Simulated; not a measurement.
The relaxed structure here is a generated cell of Mo: the first start was made by placing the elements on the sites of a structure type, and the end was not matched to a known phase here, so it may be hypothetical. Known forms of Mo include space group No. 229.

A relaxed structure of Mo. Space group Ia-3 (No. 206), AFLOW prototype A_cI16_206_c (as in Si). Level of theory: PBE (plane waves to 420 eV, PAW, scalar-relativistic).

Space group Ia-3 (No. 206); a = 6.825 Å, b = 6.825 Å, c = 6.825 Å, α = 90.00°, β = 90.00°, γ = 90.00°

```
atom  site  symmetry       x       y       z
----  ----  --------  ------  ------  ------
Mo     16c       .3.  0.1380  0.1380  0.1380
```
(The calculation used a cell of 8 atoms; values per cell refer to that cell.)

```yaml
volume_per_atom: 19.87 Å³
density: 8.02 g/cm³
band_gap: no gap (metallic)
Density of states at the Fermi level: about 1.4 states/eV/atom (0.05 eV Fermi–Dirac broadening, 10×10×10 k-mesh)
shortest_distances: Mo–Mo 2.43 Å
k-mesh: 10×10×10
```

Band energies at high-symmetry points (eV from the Fermi level; labels of this space group; no spin-orbit coupling), from −5 eV up to 1.2 eV:

```csv
point,energies
Γ,-3.71 -3.71 -3.53 -3.53 -3.53 -2.68 -2.68 -2.68 -2.30 -2.30 -1.80 -1.36 -1.36 -1.36 -1.04 -1.04 -1.04 -0.93 -0.93 -0.93 -0.90 -0.43 -0.43 -0.43 0.26 0.26
H,-3.23 -3.23 -3.23 -3.18 -3.18 -3.18 -2.84 -2.84 -2.84 -2.80 -2.80 -2.80 -1.69 -1.69 -0.74 -0.74 -0.74 -0.74 -0.63 -0.63 -0.38 -0.38 -0.38 -0.28 -0.28 -0.28 -0.19 -0.13 -0.13 -0.13
N,-3.90 -3.90 -3.81 -3.81 -3.10 -3.10 -2.88 -2.88 -2.75 -2.75 -2.00 -2.00 -1.95 -1.95 -1.55 -1.55 -1.30 -1.30 -0.94 -0.94 -0.23 -0.23 -0.10 -0.10 0.05 0.05 0.60 0.60 1.10 1.10
P,-3.64 -3.64 -3.64 -3.64 -3.49 -3.49 -3.49 -3.49 -1.97 -1.97 -1.97 -1.97 -1.42 -1.42 -1.42 -1.42 -1.10 -1.10 -1.10 -1.10 -0.97 -0.97 -0.97 -0.97 0.36 0.36 0.36 0.36
```

No spin polarisation in the result.

The run could not lose the symmetry of its start, so the end can be a saddle point.
